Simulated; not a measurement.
AgI:
```xyz
2
Lattice="0.0000 3.2250 3.2250 3.2250 0.0000 3.2250 3.2250 3.2250 0.0000" Properties=species:S:1:pos:R:3 pbc="T T T"
Ag     0.0000     0.0000     0.0000
I      1.6125     1.6125     1.6125
```

Tensor components refer to the Cartesian frame of this cell.

### Question
Give the proper piezoelectric stress tensor with relaxed ions from PBEsol (plane waves, PAW).

### Answer
In C/m², rows x, y, z, Voigt columns; mesh uncertainty up to 0.00.
```
0.00  0.00  0.00  0.17  0.00  0.00
0.00  0.00  0.00  0.00  0.17  0.00
0.00  0.00  0.00  0.00  0.00  0.17
```

The elastic tensor of the same run (GPa):

```json
[
 {"": "1", "1": "38.9", "2": "31.9", "3": "31.9", "4": "0.0", "5": "0.0", "6": "0.0"},
 {"": "2", "1": "31.9", "2": "38.9", "3": "31.9", "4": "0.0", "5": "0.0", "6": "0.0"},
 {"": "3", "1": "31.9", "2": "31.9", "3": "38.9", "4": "0.0", "5": "0.0", "6": "0.0"},
 {"": "4", "1": "0.0", "2": "0.0", "3": "0.0", "4": "9.9", "5": "0.0", "6": "0.0"},
 {"": "5", "1": "0.0", "2": "0.0", "3": "0.0", "4": "0.0", "5": "9.9", "6": "0.0"},
 {"": "6", "1": "0.0", "2": "0.0", "3": "0.0", "4": "0.0", "5": "0.0", "6": "9.9"}
]
```

### Question
Convert to strain constants d = e·S.

### Answer
In pC/N:
```
 0.0   0.0   0.0  17.1   0.0   0.0
 0.0   0.0   0.0   0.0  17.1   0.0
 0.0   0.0   0.0   0.0   0.0  17.1
```

Space group F-43m (zinc blende). The cell was relaxed with PBEsol under the symmetry of its start. No spin polarisation was allowed. Signs of piezoelectric constants follow the polarity of the cell as given. Spin–orbit coupling is left out wherever it is not named.

Potentials: the earlier of the program's two PAW sets. The files were generated under PBE; for other functionals the program regenerates the frozen cores, and for LDA and PBEsol the local potential too.
